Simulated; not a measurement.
Input:

Input:
```yaml
crystal:
  lattice:
    - [0.0, 2.5746128895, 2.5746128895]
    - [2.5746128895, 0.0, 2.5746128895]
    - [2.5746128895, 2.5746128895, 0.0]
  atoms:
    - { symbol: Li, position: [0.0, 0.0, 0.0] }
    - { symbol: Cl, position: [0.5, 0.5, 0.5] }
kpoints:
  mp_grid: { grid: [9, 9, 9] }
basis: { xc_grid: 2 }
hamiltonian:
  xc: pbe
  pseudopotentials: { paw: { folder: ./paw }, kind: paw }
scf:
  occupations: { method: gaussian, width: 0.01 }
relax:
  f_tol: 0.01
  max_steps: 60
  cell: { stress_tol: 0.015 }
output: { eigenvalues: true }
```

Output (shortened):

```
Pseudopotential: Li, paw, valence charge 3
Pseudopotential: Cl, paw, valence charge 7
Functional definition: PBE
Crystal: 2 atoms, lattice volume = 34.132 Å³
Basis set: ecut = 420 eV, 645 PW (Γ), exchange–correlation on 50×50×50 points (8 copies of the dense FFT grid, shifted against one another)
Bands: 9, of which v1, the nominal top of the filled ones, is band 5 counted from 1 (4 counted from 0)
Symmetry: 48 space group operations
Space group: Fm-3m (ITA 225), of the structure as read, at distance tolerance 3.2e-5 Å
k-points: 35 of 729
SCF iter   1: F=—  HF=-1287.809488 eV  |F-HF|=—  |Δ(HF+E_count)|=         —  Δρ=2.84e-2  dr2=1.88e-1  ethr=3.10e-3  ⟨swp⟩=6.7  Hψ=2626  notcnv=0
preconditioner: auto → none
SCF iter   2: F=—  HF=-1287.826898 eV  |F-HF|=—  |Δ(HF+E_count)|=   1.74e-2  Δρ=1.35e-2  dr2=4.07e-2  ethr=1.88e-3  ⟨swp⟩=2.0  Hψ=736  notcnv=0
SCF iter   3: F=—  HF=-1287.834936 eV  |F-HF|=—  |Δ(HF+E_count)|=   8.04e-3  Δρ=1.08e-3  dr2=2.20e-4  ethr=4.07e-4  ⟨swp⟩=3.0  Hψ=622  notcnv=0
SCF iter   4: F=—  HF=-1287.835214 eV  |F-HF|=—  |Δ(HF+E_count)|=   2.78e-4  Δρ=2.49e-4  dr2=2.52e-5  ethr=2.20e-6  ⟨swp⟩=2.2  Hψ=569  notcnv=0
SCF iter   5: F=—  HF=-1287.835233 eV  |F-HF|=—  |Δ(HF+E_count)|=   1.81e-5  Δρ=7.39e-5  dr2=2.10e-6  ethr=2.52e-7  ⟨swp⟩=2.0  Hψ=578  notcnv=0
SCF iter   6: F=-1287.835232 eV  HF=-1287.835232 eV  |F-HF|=7.70e-9  |Δ(HF+E_count)|=   6.84e-7  Δρ=4.58e-6  dr2=9.08e-9  ethr=1.00e-9  ⟨swp⟩=4.1  Hψ=1365  notcnv=0
SCF 1 converged in 6 iterations: F = -1287.835232 eV  dr2 = 9.08e-9
relax step   1: F+E_penalty+E_count = -1287.83523188 eV  Δ(F+E_penalty+E_count) = +0.000e0 eV  max|allowed force component| = 0.0 eV/Å  Δτ_max = 0.0000 Å  P = +0.027 GPa  Ω = 34.132 Å³  (6 SCF iters, dr2 threshold 1.00e-7 eV, accepted)
Crystal: 2 atoms, lattice volume = 34.152 Å³
iter 1 solved again at ethr=1.51e-9 eV; its pass at ethr=3.10e-3 eV (dr2=1.51e-7 eV) is discarded
SCF iter   1: F=—  HF=-1287.835240 eV  |F-HF|=—  |Δ(HF+E_count)|=         —  Δρ=1.54e-5  dr2=1.25e-7  ethr=1.51e-9  ⟨swp⟩=2.0  Hψ=2641  notcnv=0
preconditioner: auto → none
SCF iter   2: F=—  HF=-1287.835234 eV  |F-HF|=—  |Δ(HF+E_count)|=   6.08e-6  Δρ=7.18e-6  dr2=1.78e-8  ethr=1.25e-9  ⟨swp⟩=2.0  Hψ=490  notcnv=0
SCF iter   3: F=-1287.835234 eV  HF=-1287.835234 eV  |F-HF|=1.36e-9  |Δ(HF+E_count)|=   1.14e-8  Δρ=1.88e-6  dr2=1.55e-9  ethr=1.78e-11  ⟨swp⟩=3.0  Hψ=1245  notcnv=0
SCF 2 converged in 3 iterations: F = -1287.835234 eV  dr2 = 1.55e-9
relax step   2: F+E_penalty+E_count = -1287.83523351 eV  Δ(F+E_penalty+E_count) = -1.629e-6 eV  max|allowed force component| = 0.0 eV/Å  Δτ_max = 0.0000 Å  P = +0.009 GPa  Ω = 34.152 Å³  energy of the carried Pulay correction = -5.181e-7 eV  (3 SCF iters, dr2 …
Crystal: 2 atoms, lattice volume = 34.152 Å³
iter 1 solved again at ethr=2.70e-5 eV; its pass at ethr=3.10e-3 eV (dr2=2.70e-3 eV) is discarded
SCF iter   1: F=—  HF=-1287.835237 eV  |F-HF|=—  |Δ(HF+E_count)|=         —  Δρ=5.28e-6  dr2=8.46e-9  ethr=2.70e-5  ⟨swp⟩=2.0  Hψ=3309  notcnv=0
preconditioner: auto → none
SCF iter   2: F=—  HF=-1287.835234 eV  |F-HF|=—  |Δ(HF+E_count)|=   3.08e-6  Δρ=4.09e-6  dr2=9.22e-9  ethr=8.46e-11  ⟨swp⟩=4.2  Hψ=769  notcnv=0
SCF iter   3: F=—  HF=-1287.835234 eV  |F-HF|=—  |Δ(HF+E_count)|=   2.21e-9  Δρ=2.35e-6  dr2=2.55e-9  ethr=8.46e-11  ⟨swp⟩=1.6  Hψ=375  notcnv=0
SCF iter   4: F=—  HF=-1287.835234 eV  |F-HF|=—  |Δ(HF+E_count)|=  5.16e-10  Δρ=3.65e-7  dr2=4.47e-11  ethr=2.55e-11  ⟨swp⟩=2.5  Hψ=456  notcnv=0
SCF iter   5: F=-1287.835234 eV  HF=-1287.835234 eV  |F-HF|=2.27e-13  |Δ(HF+E_count)|=  6.37e-12  Δρ=3.94e-8  dr2=2.52e-13  ethr=1.00e-12  ⟨swp⟩=4.1  Hψ=1368  notcnv=0
SCF 3 converged in 5 iterations: F = -1287.835234 eV  dr2 = 2.52e-13
relax step   3: F+E_penalty+E_count = -1287.83523351 eV  Δ(F+E_penalty+E_count) = -2.160e-10 eV  max|allowed force component| = 0.0 eV/Å  Δτ_max = 0.0000 Å  P = +0.009 GPa  Ω = 34.152 Å³  stress off target by 8.57e-3 GPa  SCF on the basis re-selected at this …
basis re-selected at this cell: Δ(F+E_penalty+E_count) = -2.160e-10 eV, ΔP =  0.000 GPa vs the last step
the relaxation is at rest under the 48 symmetry operations that the run kept from its start: a minimum is not shown …
SCF converged after 5 iterations
Stability not checked: this state was not tested for a lower state beside it, because too few of the mixer's solves of this state at the end of the SCF gave a …
Free energy (F): -1287.835234 eV
Harris-Foulkes:  -1287.835234 eV  (|F-HF|=2.27e-13)
Internal energy: -1287.835234 eV  (E = F + TS)
E sigma→0 (E₀):  -1287.835234 eV
Fermi energy:    4.713979 eV
--- Per-component energies (eV) ---
  E_band       = -104.318358
  E_kinetic    = 169.863931
  E_local      = -329.770707  (includes V_loc(G=0)·N_el)
  E_nonlocal   = 11.485291
  E_hartree    = 96.915890
  E_xc         = -117.291634
  E_vxc        = -129.192818  (∫ρ·V_xc dr)
  E_paw        = -683.304507  (= ΣΔE_a)
  E_vpaw       = -20.536182  (= ΣTr[D̂ρ^β])
  E_aug_tail   = 0.000350  (compensation charges beyond the density's cutoff)
  E_ewald      = -435.733848
  E_smearing   =  0.000000  (= −TS)
  E_closure    = 0.000000  (closes the sum)
  Σ components = -1287.835234   (vs F -1287.835234, Δ=0.00e0)
  [band-id]    e_kinetic+e_local+e_nonlocal+2·e_hartree+e_vxc+e_vpaw+e_augmentation_tail = -104.318354   (vs E_band -104.318358, Δ=4.54e-6)
--- Forces (eV/Å), atoms counted from 1 ---
  atom   1  Li     0.00000000     0.00000000     0.00000000
  atom   2  Cl     0.00000000     0.00000000     0.00000000
  max |Σ_I F_I| component: 0.0 eV/Å
--- Stress (GPa, compression-positive) ---
        0.008574       0.000000       0.000000
        0.000000       0.008574       0.000000
        0.000000       0.000000       0.008574
  P = ⅓ Tr σ = 0.0086 GPa (0.086 kbar)
--- Band table (eV; the first three rows and the last of 35) ---
  k-point 0: bands = ["-41.9469", "-11.7733", "1.5822", "1.5822", "1.5822", "7.8457", "13.3663", "13.3663", "13.3663"]
  k-point 1: bands = ["-41.9466", "-11.7147", "1.1631", "1.5502", "1.5502", "8.2267", "12.7273", "13.3445", "13.3445"]
  k-point 2: bands = ["-41.9459", "-11.5599", "0.2635", "1.4725", "1.4725", "8.7291", "12.3484", "12.4348", "12.4348"]
  k-point 34: bands = ["-41.9436", "-11.0089", "-0.6388", "-0.3054", "0.6120", "10.8678", "11.3669", "11.5966", "12.7127"]
--- Relaxed structure (2 steps of the walk, 2 accepted, 1 SCFs on fresh bases) ---
  F+E_penalty+E_count = -1287.83523351 eV   max|allowed force component| = 0.0 eV/Å   (the final SCF, on the basis selected at the relaxed cell)
  cell:  # Å, volume = 34.1518 Å³
    - [0.0, 2.5751021946911417, 2.5751021946911417]
    - [2.5751021946911417, 0.0, 2.5751021946911417]
    - [2.5751021946911417, 2.5751021946911417, 0.0]
  atoms:
    - { symbol: Li, position: [0.0, 0.0, 0.0] }
    - { symbol: Cl, position: [0.49999999999999994, 0.49999999999999994, 0.49999999999999994] }
```

Cost: about 6 core-seconds (a rough figure) on shared cores.

The cell was relaxed with PBE under the symmetry of its start.

Potentials: the earlier of the program's two PAW sets.

The program is a plane-wave DFT code.
